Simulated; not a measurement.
YPt3 in space group I4/mmm (No. 139; Pt on 2b, Pt on 4d, Y on 2a) under volume change, DFT-PBEsol with PAW potentials, shape and atoms relaxed at each volume.

| V (Å³/atom) | E − E(relaxed) (meV/atom) | P (GPa) |
|---|---|---|
| 15.526 | ? | ? |
| 16.038 | 40.1 | 13.34 |
| 16.550 | 9.4 | 6.07 |
| 17.062 | 0.0 | 0.00 |
| 17.574 | 8.4 | -5.08 |
| 18.086 | ? | ? |
| 18.598 | 67.3 | -12.88 |

### Question
Fill in the missing entries.

### Answer

- 18.086, E − E(relaxed) (meV/atom): 31.6
- 18.086, P (GPa): -9.33
- 15.526, E − E(relaxed) (meV/atom): 96.2
- 15.526, P (GPa): 22.04

### Question
What does a third-order Birch–Murnaghan fit give for V₀, B₀ and B′?

### Answer
V₀ = 17.06 Å³/atom, B₀ = 185 GPa, B′ = 5.0.

The cell is a constructed one: a structure type filled with these elements; neither database checked (COD, Materials Project) lists it. COD files the formula under space group No. 221. Whether it is the stable phase at ambient conditions was not checked. Symmetry was held in the PBEsol relaxation; its stability against distortions is not shown here. The run is not spin-polarised. Spin–orbit coupling is left out wherever it is not named.

Potentials: the earlier of the program's two PAW sets. The files were generated under PBE; for other functionals the program regenerates the frozen cores, and for LDA and PBEsol the local potential too.
